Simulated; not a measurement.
**A decomposition energy, worked out: SiW4**

Method: DFT PBE, scalar-relativistic, plane waves, PAW. Settings: cutoff 420 eV, Γ-centred meshes spaced at most about 0.3 Å⁻¹, and about 0.25 Å⁻¹ or finer for metals (2π included), Gaussian smearing. No spin polarisation.

The zero of energy is the elements' standard structures at the same level; no fitted shifts are applied.

Temperature and zero-point effects are left out. These runs have no spin–orbit coupling, which can matter for W.

A trial structure of SiW4 (reached from: Co4H type (P-3m1); relaxed: space group P-3m1 (No. 164), a = 2.797 Å, c = 11.623 Å) has a formation energy of 0.370 eV/atom. At its composition the lowest mixture among the elements and 5 reference phases computed alike (others may be missing) consists of these:

```csv
phase,source,ΔE_f (eV/atom)
W (solid),element,0.000
Si2W (I4/mmm),Materials Project,-0.339
```

Question: Write the balanced decomposition and find its energy per atom, per formula unit and per mole of formula units.

Answer: Balancing Si and W gives 2 SiW4 → 7 W + Si2W. The left side holds 10 atoms, and the products take 7/10 (W) and 3/10 (Si2W) of them. The mixture therefore lies at 7/10 × (0.000) + 3/10 × (-0.339) = -0.102 eV/atom. The reaction energy is -0.102 − (0.370) = -0.472 eV/atom. Times 5 atoms that is -2.360 eV per SiW4, and times 96.485 it is -228 kJ per mole of SiW4. Decomposition is downhill, so the trial structure is unstable against this mixture.
